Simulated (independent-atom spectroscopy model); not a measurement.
## X-ray reflectivity of AlN / Si

Simulated: specular X-ray reflectivity by Parratt recursion with Névot-Croce roughness and Henke factors; no beam divergence or background; θ is the grazing angle of incidence, not 2θ. Photon energy 8047.8 eV; layers from the top.

```
layer  density (g/cm³)  thickness (nm)  roughness of its top (nm)
  AlN             3.11            12.4                       0.36
   Si             2.33       substrate                       0.61
```

(θ (°), log₁₀ R): (0.100, 0.00), (0.150, -0.01), (0.200, -0.02), (0.250, -0.34), (0.300, -0.80), (0.350, -1.35), (0.400, -1.95), (0.450, -2.29), (0.500, -2.30), (0.550, -2.33), (0.600, -2.47), (0.650, -2.72), (0.700, -3.04), (0.750, -3.30), (0.800, -3.33), (0.850, -3.29), (0.900, -3.31), (0.950, -3.42), (1.000, -3.62), (1.050, -3.87), (1.100, -4.03), (1.150, -4.03), (1.200, -3.99), (1.250, -4.00), (1.300, -4.10), (1.350, -4.27), (1.400, -4.46), (1.450, -4.58), (1.500, -4.59), (1.550, -4.56), (1.600, -4.58), (1.650, -4.66), (1.700, -4.80), (1.750, -4.96), (1.800, -5.06), (1.850, -5.08), (1.900, -5.07), (1.950, -5.09), (2.000, -5.17), (2.050, -5.28), (2.100, -5.41), (2.150, -5.50), (2.200, -5.53), (2.250, -5.54), (2.300, -5.57), (2.350, -5.64), (2.400, -5.74), (2.450, -5.84), (2.500, -5.92), (2.550, -5.97), (2.600, -6.00), (2.650, -6.04), (2.700, -6.10), (2.750, -6.18), (2.800, -6.27), (2.850, -6.35), (2.900, -6.40), (2.950, -6.44), (3.000, -6.49), (3.050, -6.55)

The reflectivity stays below one half from 0.25° on. Away from its ends the grid shows 3 minima deeper than 0.02 in log₁₀ R, and log₁₀ R is -6.6 at 3.05°.
